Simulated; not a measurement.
## W2CCl2 as a free-standing sheet: computed properties

W₂CCl₂:
```xyz
5
Lattice="3.0905 0.0000 0.0000 -1.5452 2.6764 0.0000 0.0000 0.0000 39.0000" Properties=species:S:1:pos:R:3 pbc="T T F"
Cl     0.0000     0.0000    16.4490
W      1.5452     0.8921    18.3278
C      0.0000     0.0000    19.5000
W      0.0000     1.7843    20.6722
Cl     0.0000     0.0000    22.5510
```
Free-standing layer in the xy plane with vacuum along z and no interaction between images.

Method: the unnamed program at the r²SCAN+D4 level (PAW). Lattice and atoms are relaxed at this level; other levels are named.

**Structure**

```
Property                                     Value
-------------------------------------  -----------
In-plane lattice                       a = 3.090 Å
Distance between the outermost nuclei       6.10 Å
```

**Electronic structure**

```
Property                         Value
----------------------------  --------
Electronic character          metallic
Work function                  4.34 eV
Gap with spin–orbit coupling      none
```

**Charges**

```
Item                                 Result
-------------  ----------------------------
Bader charges  Cl -0.59, W +1.38, C -1.59 e
```

Space group P-3m1 (M2XT2 MXene (hcp sites)-type). The layer was typed in or built on a layer type; whether it exists free-standing was not checked. Symmetry was held in the r²SCAN+D4 relaxation; whether a distortion lowers the energy is not shown. The run is not spin-polarised. Scalar-relativistic: spin–orbit coupling is off unless named, which matters more the heavier the elements.

Potentials: the later of the program's two PAW sets.
